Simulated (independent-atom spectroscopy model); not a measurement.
**X-ray reflectivity of Ni / MgO**

Calculated: specular X-ray reflectivity by Parratt recursion with Névot-Croce roughness and Henke factors; no beam divergence or background; θ is the grazing angle of incidence, not 2θ. Photon energy 17479.3 eV; layers from the top.

```
layer  density (g/cm³)  thickness (nm)  roughness of its top (nm)
   Ni             7.66            15.2                       0.46
  MgO             3.58       substrate                       0.34
```

(θ (°), log₁₀ R): (0.080, -0.02), (0.110, -0.03), (0.140, -0.05), (0.170, -0.12), (0.200, -0.55), (0.230, -1.81), (0.260, -1.29), (0.290, -1.64), (0.320, -2.70), (0.350, -2.24), (0.380, -2.12), (0.410, -2.53), (0.440, -3.50), (0.470, -2.88), (0.500, -2.72), (0.530, -3.05), (0.560, -4.03), (0.590, -3.53), (0.620, -3.23), (0.650, -3.44), (0.680, -4.25), (0.710, -4.25), (0.740, -3.73), (0.770, -3.79), (0.800, -4.37), (0.830, -5.18), (0.860, -4.27), (0.890, -4.15), (0.920, -4.52), (0.950, -5.92), (0.980, -4.90), (1.010, -4.56), (1.040, -4.73), (1.070, -5.59), (1.100, -5.75), (1.130, -5.03), (1.160, -5.02), (1.190, -5.53), (1.220, -7.69), (1.250, -5.60), (1.280, -5.38), (1.310, -5.65), (1.340, -6.78), (1.370, -6.32), (1.400, -5.81), (1.430, -5.88), (1.460, -6.49), (1.490, -7.26), (1.520, -6.33), (1.550, -6.21), (1.580, -6.54), (1.610, -7.50), (1.640, -6.94), (1.670, -6.61), (1.700, -6.75), (1.730, -7.34), (1.760, -7.58), (1.790, -7.09), (1.820, -7.06), (1.850, -7.40)

The reflectivity stays below one half from 0.2° on. Away from its ends the grid shows 13 minima deeper than 0.02 in log₁₀ R, and log₁₀ R is -7.4 at 1.85°.
